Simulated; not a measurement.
An input:

Input:
```yaml
crystal:
  lattice:
    - [7.073404686, 0.0, 0.0]
    - [0.0, 7.073404686, 0.0]
    - [0.0, 0.0, 7.441420183]
  atoms:
    - { symbol: Sn, position: [0.1007294559, 0.1007294559, 0.0] }
    - { symbol: Sn, position: [0.3992705441, 0.6007294559, 0.75] }
    - { symbol: Sn, position: [0.8992705441, 0.8992705441, 0.5] }
    - { symbol: Sn, position: [0.6007294559, 0.3992705441, 0.25] }
    - { symbol: Sn, position: [0.188382731, 0.3616284331, 0.2991109347] }
    - { symbol: Sn, position: [0.1383715669, 0.688382731, 0.0491109347] }
    - { symbol: Sn, position: [0.811617269, 0.6383715669, 0.7991109347] }
    - { symbol: Sn, position: [0.8616284331, 0.311617269, 0.5491109347] }
    - { symbol: Sn, position: [0.688382731, 0.1383715669, 0.9508890653] }
    - { symbol: Sn, position: [0.6383715669, 0.811617269, 0.2008890653] }
    - { symbol: Sn, position: [0.311617269, 0.8616284331, 0.4508890653] }
    - { symbol: Sn, position: [0.3616284331, 0.188382731, 0.7008890653] }
kpoints:
  mp_grid: { grid: [6, 6, 6] }
basis: { xc_grid: 2 }
hamiltonian:
  xc: pbe
  pseudopotentials: { paw: { folder: ./paw }, kind: paw }
scf:
  occupations: { method: gaussian, width: 0.1 }
relax:
  f_tol: 0.01
  max_steps: 60
  cell: { stress_tol: 0.008 }
output: { eigenvalues: true }
```

How many symmetry operations and irreducible k-points will the run report?

8 operations, 40 of 216 k-points.

With a cutoff of 420 eV, how many plane waves at Γ?

7309.

It took roughly 30 core-minutes on shared server cores.

Space group P4_32_12. The start of the workflow was typed in or built on a structure type; neither database checked (COD, Materials Project) lists it. It is not the phase usual at ambient conditions (space group No. 141). The cell was relaxed with PBE under the symmetry of its start; its stability against distortions is not shown here. Spin–orbit coupling is left out wherever it is not named.

Potentials: the earlier of the program's two PAW sets.

The program is a plane-wave DFT code.
